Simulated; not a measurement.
Formation energies in the Al–Nb system, lowest calculated structure of each composition. The numbers are results of PBEsol (plane waves to 420 eV, PAW, scalar-relativistic), not measurements. Element references, the lowest calculated here: Al (Fm-3m), Nb (Im-3m).

```tsv
phase	x(Nb)	space group	E_f (eV/atom)
Al	0.000	Fm-3m	0.00
NbAl3	0.250	I4/mmm	-0.42
NbAl	0.500	I4₁/amd	-0.24
Nb3Al	0.750	Pm-3n	-0.18
Nb	1.000	Im-3m	0.00
```

### Question
Construct the convex hull: which compounds lie on it, and how far above it are the others?

### Answer
For NbAl a lower structure may exist, so the energies are upper bounds and are not judged. On the hull: NbAl3, Nb3Al. NbAl 0.07 eV/atom above.

### Question
Work out the energy of Nb3Al against the hull of the other phases.

### Answer
At x(Nb) = 0.750 the tie line joins NbAl3 and Nb; the lever rule gives atom fractions 0.33 and 0.67. The mixture has E_f = 0.33 × (-0.42) + 0.67 × (0.00) = -0.14 eV/atom, and Nb3Al has -0.18. So Nb3Al → 0.33 NbAl3 + 2.67 Nb costs 0.04 eV/atom: Nb3Al is stable against it.

Hull of the energies calculated here, no anion corrections, zero temperature, no zero-point energy; the known σ phase Nb2Al was not calculated, and it could change the hull and the margin of Nb3Al. Values are rounded to 0.01 eV/atom. Not shown to be the ambient phase of their composition (a lower form may be missing, and a cell relaxed within its start's symmetry can be a saddle point): NbAl (I4₁/amd), a hypothetical cell made from NbP by putting Al in place of P. The compounds carry no spin polarisation.
